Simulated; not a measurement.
Is this Co2Sn stable against decomposition?

All numbers below come from DFT PBE, scalar-relativistic, plane waves, PAW. Settings: cutoff 420 eV, Γ-centred meshes spaced at most about 0.3 Å⁻¹, and about 0.25 Å⁻¹ or finer for metals (2π included), Gaussian smearing. Spin is collinear in cells that carry moments; the others ran without spin or lost their moments.

Formation energies are uncorrected and refer to the elements' standard structures at the same level. The references include grey tin.

All energies are static (0 K, no zero-point motion). The magnetic state reached may not be the lowest.

The competitors are the elements and 6 reference phases of this chemical system (from databases or known types: Co2Sn, Co3Sn, Co3Sn2, CoSn, CoSn2, CoSn3), relaxed at the same level; other known phases may be missing.

The candidate was reached from: random cell.

Space group P6/mmm (No. 191). a = 4.714 Å, b = 4.714 Å, c = 8.034 Å, α = 90.00°, β = 90.00°, γ = 120.00°
| atom | site | symmetry | x | y | z |
| --- | --- | --- | --- | --- | --- |
| Sn | 2e | 6mm | 0.0000 | 0.0000 | 0.2040 |
| Co | 3g | mmm | 0.5000 | 0.0000 | 0.5000 |
| Co | 1b | 6/mmm | 0.0000 | 0.0000 | 0.5000 |

The lowest competing mixture at this composition:

```json
{"phase": "Co", "space group": "-", "source": "element", "share of atoms": "0.3333", "ΔE_f (eV/atom)": "-0.0005"}
{"phase": "CoSn", "space group": "P6/mmm (No. 191)", "source": "Materials Project", "share of atoms": "0.6667", "ΔE_f (eV/atom)": "-0.087"}
```

The lowest database cell of Co (-0.0005) lies slightly below the reference, hence the non-zero entry.

Question: What are the hull's energy here, the candidate's formation energy and its margin?

Answer: The hull lies at -0.058 eV/atom, the weighted sum of the last column. The candidate has 0.764 eV/atom, which is 0.82 eV/atom above it. The candidate matches no cell in the subsets of the Crystallography Open Database and the Materials Project at hand. A phase this far over the hull is unlikely to be made. The Crystallography Open Database lists this formula in another space group (No. 194). It carries parallel moments up to 1.5 μB.
